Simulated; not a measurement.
An input:

Input:
```yaml
crystal:
  lattice:
    - [5.939010232, 0.0, 0.0]
    - [0.0, 12.2609680107, 0.0]
    - [-2.4501770713, 0.0, 8.5754659363]
  atoms:
    - { symbol: Y, position: [0.7592234062, 0.5623972946, 0.0830567359] }
    - { symbol: Y, position: [0.2407765938, 0.4376027054, 0.9169432641] }
    - { symbol: Y, position: [0.2407765938, 0.0623972946, 0.4169432641] }
    - { symbol: Y, position: [0.7592234062, 0.9376027054, 0.5830567359] }
    - { symbol: Y, position: [0.6390172767, 0.2441022748, 0.1604788174] }
    - { symbol: Y, position: [0.3609827233, 0.7558977252, 0.8395211826] }
    - { symbol: Y, position: [0.3609827233, 0.7441022748, 0.3395211826] }
    - { symbol: Y, position: [0.6390172767, 0.2558977252, 0.6604788174] }
    - { symbol: Se, position: [0.9534048256, 0.8410833987, 0.9796545955] }
    - { symbol: Se, position: [0.0465951744, 0.1589166013, 0.0203454045] }
    - { symbol: Se, position: [0.0465951744, 0.3410833987, 0.5203454045] }
    - { symbol: Se, position: [0.9534048256, 0.6589166013, 0.4796545955] }
    - { symbol: Se, position: [0.6352015842, 0.9871810218, 0.1810928212] }
    - { symbol: Se, position: [0.3647984158, 0.0128189782, 0.8189071788] }
    - { symbol: Se, position: [0.3647984158, 0.4871810218, 0.3189071788] }
    - { symbol: Se, position: [0.6352015842, 0.5128189782, 0.6810928212] }
    - { symbol: O, position: [0.0231401765, 0.1800005842, 0.2047014167] }
    - { symbol: O, position: [0.9768598235, 0.8199994158, 0.7952985833] }
    - { symbol: O, position: [0.9768598235, 0.6800005842, 0.2952985833] }
    - { symbol: O, position: [0.0231401765, 0.3199994158, 0.7047014167] }
    - { symbol: O, position: [0.8667586474, 0.9844671857, 0.354911952] }
    - { symbol: O, position: [0.1332413526, 0.0155328143, 0.645088048] }
    - { symbol: O, position: [0.1332413526, 0.4844671857, 0.145088048] }
    - { symbol: O, position: [0.8667586474, 0.5155328143, 0.854911952] }
    - { symbol: O, position: [0.7894525441, 0.2755452471, 0.4276399748] }
    - { symbol: O, position: [0.2105474559, 0.7244547529, 0.5723600252] }
    - { symbol: O, position: [0.2105474559, 0.7755452471, 0.0723600252] }
    - { symbol: O, position: [0.7894525441, 0.2244547529, 0.9276399748] }
    - { symbol: O, position: [0.7488821537, 0.753484205, 0.4897898673] }
    - { symbol: O, position: [0.2511178463, 0.246515795, 0.5102101327] }
    - { symbol: O, position: [0.2511178463, 0.253484205, 0.0102101327] }
    - { symbol: O, position: [0.7488821537, 0.746515795, 0.9897898673] }
    - { symbol: O, position: [0.5945809718, 0.4052236411, 0.082287603] }
    - { symbol: O, position: [0.4054190282, 0.5947763589, 0.917712397] }
    - { symbol: O, position: [0.4054190282, 0.9052236411, 0.417712397] }
    - { symbol: O, position: [0.5945809718, 0.0947763589, 0.582287603] }
    - { symbol: O, position: [0.5500984724, 0.590335156, 0.2751654579] }
    - { symbol: O, position: [0.4499015276, 0.409664844, 0.7248345421] }
    - { symbol: O, position: [0.4499015276, 0.090335156, 0.2248345421] }
    - { symbol: O, position: [0.5500984724, 0.909664844, 0.7751654579] }
kpoints:
  mp_grid: { grid: [5, 3, 4] }
  band_path:
    path:
      - [[0.0, 0.0, 0.0], [0.0, 0.5, 0.0], [0.0, 0.5, 0.5], [0.0, 0.0, 0.5], [0.0, 0.0, 0.0], [-0.5, 0.0, 0.5], [-0.5, 0.5, 0.5], [0.0, 0.5, 0.0], [-0.5, 0.5, 0.0], [-0.5, 0.0, 0.0], [0.0, 0.0, 0.0]]  # Γ-Z-D-B-Γ-A-E-Z-C_2-Y_2-Γ
      - [VBM, CBM]
    npoints: 6
hamiltonian:
  xc: r2scan
  pseudopotentials: { kind: paw }
scf:
  n_extra_bands: 40
  convergence: { dr2_threshold: 0.0000000001 }
  occupations: { method: fixed }
checkpoint: { write: static.run }
output:
  forces: true
  stress: true
  eigenvalues: true
  cutoff_correction: 700 eV
  dos:
    e_range: [-15.0, 12.0]
    de: 0.05
    nscf_kmesh: { grid: [8, 4, 5] }
    projected: { site_lists: { cell: [O, Se, Y] } }
```

### Question
How many symmetry operations and irreducible k-points will the run report?

### Answer
4 operations, 22 of 60 k-points.

### Question
With a cutoff of 500 eV, how many plane waves at Γ?

### Answer
15831.

It took roughly 2.1 core-hours on shared server cores.

Space group P2_1/c. The first step of the workflow began from a Materials Project structure, measured or hypothetical; the Crystallography Open Database copy checked does not list it. Its standing as an ambient phase is unchecked. Symmetry was held in the r²SCAN relaxation; its stability against distortions is not shown here. No spin polarisation was allowed.

Potentials: the later of the program's two PAW sets.

The program is a plane-wave DFT code.
